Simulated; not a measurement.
Method: DFT PBE, scalar-relativistic, plane waves, PAW. All cells share a 420 eV cutoff and Γ-centred k meshes spaced at most about 0.3 Å⁻¹ (2π included). No spin polarisation.

All energies are static (0 K, no zero-point motion). Both are relaxed sheets, periodic along a and b.

Two relaxed structures of ScF3:

1.

```
Sc F
1.0
     3.21378    0.00000    0.00000
     0.00000    4.06000    0.00000
     0.00000    0.00000   28.42438
Sc F
1 3
Cartesian
  0.0000 0.0000 8.5000
  0.0000 2.0300 8.5000
  1.6069 0.0000 7.2294
  1.6069 0.0000 9.7707
```

2.

```
Sc F
1.0
     3.49716    0.00000    0.00000
    -1.74858    3.02863    0.00000
     0.00000    0.00000   27.83358
Sc F
1 3
Direct
  0.66667 0.33333 0.30539
  0.00000 0.00000 0.26035
  0.00000 0.00000 0.35043
  0.33333 0.66667 0.30539
```

Question: Which would you expect to be lower, and how large is the difference?

Answer: Cell 1 is lower, by 0.39 eV/atom. Cell 1 has layer group pmmm (No. 37), 3.3 Å²/atom and a gap of 6.12 eV on its mesh; cell 2 has layer group p-6m2 (No. 78), 2.6 Å²/atom and a gap of 4.78 eV. Counting F atoms around Sc (those within 1.25 times the shortest such distance or 1.15 times the sum of covalent radii, 1.27 where that leaves under three; a plus sign parts nearer from farther groups), cell 1 has Sc 6 and cell 2 has Sc 3+6. In cell 1, Sc at height 1.27 Å has 6 F at 2.03–2.05 Å; F at height 1.27 Å has 2 Sc at 2.03 Å; F at height 0.00 Å has 2 Sc at 2.05 Å. In cell 2, Sc at height 1.25 Å has 3 F at 2.02 Å; F at height 0.00 Å has 3 Sc at 2.38 Å and 4 F at 2.38–2.51 Å; F at height 1.25 Å has 3 Sc at 2.02 Å. Both come from invented guesses. Shaken at random and relaxed again, cell 1 came back. Checks on cell 1: no imaginary mode at Γ (other wave vectors untested).

Kohn–Sham gaps at this level usually fall short of measured ones. Cells without such a test can be saddle points.
